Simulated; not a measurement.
MoSe$_{2}$:
```
MoSe2
1.0
    3.28783     0.00000     0.00000
   -1.64392     2.84734     0.00000
    0.00000     0.00000     7.30819
Mo Se
1 2
Direct
  0.00000   0.00000   0.00000
  0.33333   0.66667   0.23525
  0.66667   0.33333   0.76475
```

Relaxed with PBE.

Problem. Which orbitals make up the states near the Fermi level in DFT-PBE with PAW potentials?

Solution. Within 0.5 eV of the Fermi level: Mo 4d 55 %, Se 4p 42 %. Projections are on Löwdin-orthogonalised atomic valence shells; empty p or d shells of many metals are not among them.

Problem. Tabulate the density of states.

Solution. States/eV per cell of 3 atoms, in 0.25 eV bins, energy from the Fermi level.

| E (eV) | total | Se 4p | Mo 4d | Se 4s |
|---|---|---|---|---|
| -7.85 | 0.00 | 0.00 | 0.00 | 0.00 |
| -7.60 | 0.00 | 0.00 | 0.00 | 0.00 |
| -7.35 | 0.00 | 0.00 | 0.00 | 0.00 |
| -7.10 | 0.00 | 0.00 | 0.00 | 0.00 |
| -6.85 | 0.00 | 0.00 | 0.00 | 0.00 |
| -6.60 | 0.49 | 0.32 | 0.13 | 0.00 |
| -6.35 | 0.82 | 0.52 | 0.21 | 0.01 |
| -6.10 | 1.09 | 0.69 | 0.28 | 0.03 |
| -5.85 | 1.60 | 1.01 | 0.41 | 0.05 |
| -5.60 | 1.38 | 0.86 | 0.36 | 0.05 |
| -5.35 | 4.65 | 3.40 | 1.02 | 0.07 |
| -5.10 | 2.88 | 1.92 | 0.80 | 0.06 |
| -4.85 | 1.20 | 0.76 | 0.33 | 0.05 |
| -4.60 | 1.79 | 1.07 | 0.57 | 0.06 |
| -4.35 | 3.85 | 2.28 | 1.27 | 0.15 |
| -4.10 | 2.63 | 1.61 | 0.81 | 0.12 |
| -3.85 | 3.17 | 1.97 | 1.01 | 0.11 |
| -3.60 | 2.96 | 1.69 | 1.12 | 0.09 |
| -3.35 | 2.42 | 1.33 | 0.99 | 0.06 |
| -3.10 | 3.51 | 1.86 | 1.53 | 0.06 |
| -2.85 | 3.57 | 2.49 | 0.90 | 0.08 |
| -2.60 | 3.08 | 2.09 | 0.83 | 0.08 |
| -2.35 | 2.03 | 1.26 | 0.66 | 0.05 |
| -2.10 | 1.68 | 0.89 | 0.70 | 0.04 |
| -1.85 | 1.09 | 0.61 | 0.44 | 0.02 |
| -1.60 | 1.05 | 0.53 | 0.49 | 0.01 |
| -1.35 | 1.50 | 0.64 | 0.82 | 0.01 |
| -1.10 | 2.95 | 1.42 | 1.47 | 0.01 |
| -0.85 | 2.05 | 0.77 | 1.23 | 0.01 |
| -0.60 | 1.07 | 0.46 | 0.59 | 0.00 |
| -0.35 | 0.81 | 0.33 | 0.47 | 0.00 |
| -0.10 | 0.77 | 0.31 | 0.45 | 0.00 |
| 0.15 | 2.20 | 0.92 | 1.20 | 0.03 |
| 0.40 | 2.98 | 1.30 | 1.58 | 0.03 |
| 0.65 | 2.54 | 1.06 | 1.42 | 0.01 |
| 0.90 | 3.39 | 0.89 | 2.42 | 0.01 |
| 1.15 | 1.98 | 0.38 | 1.52 | 0.00 |
| 1.40 | 2.83 | 0.48 | 2.26 | 0.00 |
| 1.65 | 0.15 | 0.05 | 0.09 | 0.00 |
| 1.90 | 1.44 | 0.51 | 0.77 | 0.05 |
| 2.15 | 2.47 | 0.97 | 1.25 | 0.09 |
| 2.40 | 1.96 | 0.84 | 0.94 | 0.07 |
| 2.65 | 1.46 | 0.69 | 0.65 | 0.04 |
| 2.90 | 2.81 | 1.48 | 1.18 | 0.05 |
| 3.15 | 2.17 | 1.05 | 0.92 | 0.07 |
| 3.40 | 2.28 | 0.86 | 1.02 | 0.12 |
| 3.65 | 1.17 | 0.44 | 0.52 | 0.06 |
| 3.90 | 0.09 | 0.03 | 0.04 | 0.00 |
| 4.15 | 0.00 | 0.00 | 0.00 | 0.00 |
| 4.40 | 0.07 | 0.00 | 0.00 | 0.00 |
| 4.65 | 0.17 | 0.01 | 0.01 | 0.00 |

Space group P-3m1 (CdI2 type). The cell is a constructed one: a structure type filled with these elements; the Crystallography Open Database copy checked does not list it. It is not the phase usual at ambient conditions (space group No. 194). The PBE relaxation kept the symmetry of its start; its stability against distortions is not shown here. The run is not spin-polarised. A crystal of weakly bound layers computed without a dispersion correction: the cell and the soft elastic constants depend strongly on that. Spin–orbit coupling is left out wherever it is not named.

Potentials: the later of the program's two PAW sets.
